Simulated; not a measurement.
SbPt:
```xyz
2
Lattice="3.3735 0.0000 0.0000 0.0000 3.3735 0.0000 0.0000 0.0000 3.3735" Properties=species:S:1:pos:R:3 pbc="T T T"
Pt     0.0000     0.0000     0.0000
Sb     1.6868     1.6868     1.6868
```

Relaxed with PBEsol. Special points in fractions of this cell's reciprocal vectors: Γ (0.000, 0.000, 0.000); X (0.000, 0.500, 0.000); M (0.500, 0.500, 0.000); R (0.500, 0.500, 0.500).

Task: List the band energies nearest the Fermi level at these points for the unnamed program at the PBEsol level (PAW).

Result: In eV from the Fermi level; about four levels below and three above (degenerate sets whole), none deeper than 8.9 eV; points with the same levels are listed once.

```
k                          below                above
-  -----------------------------  -------------------
Γ  -4.33 -4.33 -2.37 -2.37 -2.37       0.47 0.47 0.47
X        -3.85 -3.85 -2.34 -1.39       4.97 4.97 6.31
M        -3.05 -3.05 -1.50 -0.89  0.01 3.54 8.93 8.93
R  -6.21 -6.21 -6.21 -1.44 -1.44       1.57 1.57 1.57
```

Space group Pm-3m (CsCl type). A made-up cell: these elements were put on the sites of a structure type; neither database checked (COD, Materials Project) lists it. COD files the formula under space group No. 194. Whether it is the stable phase at ambient conditions was not checked. The cell was relaxed with PBEsol under the symmetry of its start. At this level the smallest eigenvalue of the elastic tensor is slightly negative (about -3 GPa), so the phase is at the edge of mechanical stability; so small a value can change sign with the k-mesh and smearing. The Fermi level is that of a 12×12×12 k-mesh and moves by some hundredths of an eV on a denser one, so the level at M closest to it may lie on either side. The run is not spin-polarised. Scalar-relativistic: spin–orbit coupling is off unless named, which matters more the heavier the elements.

Potentials: the earlier of the program's two PAW sets. The files were generated under PBE; for other functionals the program regenerates the frozen cores, and for LDA and PBEsol the local potential too.
